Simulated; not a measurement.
CsSrF₃ (cubic perovskite, Pm-3m) at seven volumes, r²SCAN (plane waves, PAW), scaled uniformly. One row is withheld.

```json
[
 {"V (Å³/atom)": "19.677", "P (GPa)": "5.29", "gap on the k-mesh (eV)": "7.54"},
 {"V (Å³/atom)": "20.326", "P (GPa)": "?", "gap on the k-mesh (eV)": "?"},
 {"V (Å³/atom)": "20.975", "P (GPa)": "1.47", "gap on the k-mesh (eV)": "7.30"},
 {"V (Å³/atom)": "21.624", "P (GPa)": "0.00", "gap on the k-mesh (eV)": "7.17"},
 {"V (Å³/atom)": "22.272", "P (GPa)": "-1.24", "gap on the k-mesh (eV)": "7.04"},
 {"V (Å³/atom)": "22.921", "P (GPa)": "-2.27", "gap on the k-mesh (eV)": "6.89"},
 {"V (Å³/atom)": "23.570", "P (GPa)": "-3.15", "gap on the k-mesh (eV)": "6.75"}
]
```

### Question
Fit the shown pressures and predict the withheld one.

### Answer
Third-order Birch–Murnaghan: P = (3/2)B₀(x^(7/2) − x^(5/2))[1 + (3/4)(B′ − 4)(x − 1)] with x = (V₀/V)^(2/3). Least squares on the six rows gives V₀ = 21.624 Å³/atom, B₀ = 44.81 GPa, B′ = 4.74. At V = 20.326, x = 1.0421 and P = 3.21 GPa. The run itself gave 3.21 GPa.

### Question
Do the same for the gap.

### Answer
A parabola in y = ln(V/V₀) gives E_g = 7.17 + (-4.4)y + (-5)y² eV; at y = -0.0619 that is 7.42 eV. The run gave 7.42 eV.

The workflow started from a Materials Project entry (that database holds measured and hypothetical structures alike); the Crystallography Open Database copy checked does not list it. Whether it is the stable phase at ambient conditions was not checked. Symmetry was held in the r²SCAN relaxation; its stability against distortions is not shown here. Scalar-relativistic: spin–orbit coupling is off unless named, which matters more the heavier the elements.

Potentials: the later of the program's two PAW sets.
